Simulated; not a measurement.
# A decomposition energy, worked out: TiGe4Mo

Computed with DFT PBE, scalar-relativistic, plane waves, PAW. Settings: cutoff 420 eV, Γ-centred meshes spaced at most about 0.3 Å⁻¹, and about 0.25 Å⁻¹ or finer for metals (2π included), Gaussian smearing. No spin polarisation.

The zero of energy is the elements' standard structures at the same level; no fitted shifts are applied.

These are static total energies at zero pressure.

A trial structure of TiGe4Mo (reached from: Ti/Mo ordered on a cell of TiGe2; relaxed: space group F222 (No. 22), a = 4.948 Å, b = 8.700 Å, c = 8.811 Å) has a formation energy of -0.244 eV/atom. It holds Ge–Ge chains (shortest 2.61 Å). At its composition the lowest mixture among the elements and 12 reference phases computed alike (others may be missing) consists of these:

```tsv
phase	source	ΔE_f (eV/atom)
Ge2Mo (Pnma)	COD	-0.162
TiGe2 (Fddd)	COD	-0.424
```

Q: Write the balanced decomposition and find its energy per atom, per formula unit and per mole of formula units.

A: Balancing Ti, Ge and Mo gives TiGe4Mo → Ge2Mo + TiGe2. The left side holds 6 atoms, and the products take 3/6 (Ge2Mo) and 3/6 (TiGe2) of them. The mixture therefore lies at 3/6 × (-0.162) + 3/6 × (-0.424) = -0.293 eV/atom. The reaction energy is -0.293 − (-0.244) = -0.049 eV/atom. Times 6 atoms that is -0.294 eV per TiGe4Mo, and times 96.485 it is -28 kJ per mole of TiGe4Mo. Decomposition is downhill, so the trial structure is unstable against this mixture.
